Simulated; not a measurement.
ZnO2 in space group Pa-3 (No. 205; Zn on 4a, O on 8c) at seven volumes, DFT-PBEsol with PAW potentials, atoms relaxed in a fixed cubic cell at each. One row is withheld.

```json
[
 {"V (Å³/atom)": "8.753", "P (GPa)": "18.65", "gap on the k-mesh (eV)": "2.40"},
 {"V (Å³/atom)": "9.042", "P (GPa)": "11.34", "gap on the k-mesh (eV)": "2.35"},
 {"V (Å³/atom)": "9.330", "P (GPa)": "5.18", "gap on the k-mesh (eV)": "2.29"},
 {"V (Å³/atom)": "9.619", "P (GPa)": "-0.02", "gap on the k-mesh (eV)": "2.23"},
 {"V (Å³/atom)": "9.907", "P (GPa)": "?", "gap on the k-mesh (eV)": "?"},
 {"V (Å³/atom)": "10.196", "P (GPa)": "-8.05", "gap on the k-mesh (eV)": "2.09"},
 {"V (Å³/atom)": "10.484", "P (GPa)": "-11.15", "gap on the k-mesh (eV)": "2.02"}
]
```

**Question.** Fit the shown pressures and predict the withheld one.

**Answer.** Third-order Birch–Murnaghan: P = (3/2)B₀(x^(7/2) − x^(5/2))[1 + (3/4)(B′ − 4)(x − 1)] with x = (V₀/V)^(2/3). Least squares on the six rows gives V₀ = 9.618 Å³/atom, B₀ = 158.4 GPa, B′ = 4.71. At V = 9.907, x = 0.9805 and P = -4.37 GPa. The run itself gave -4.38 GPa.

**Question.** Do the same for the gap.

**Answer.** A parabola in y = ln(V/V₀) gives E_g = 2.23 + (-2.1)y + (-3)y² eV; at y = 0.0296 that is 2.16 eV. The run gave 2.16 eV.

The workflow started from a Materials Project entry (that database holds measured and hypothetical structures alike); the Crystallography Open Database copy checked does not list it. Its standing as an ambient phase is unchecked. Symmetry was held in the PBEsol relaxation; whether a distortion lowers the energy is not shown.

Potentials: the later of the program's two PAW sets.
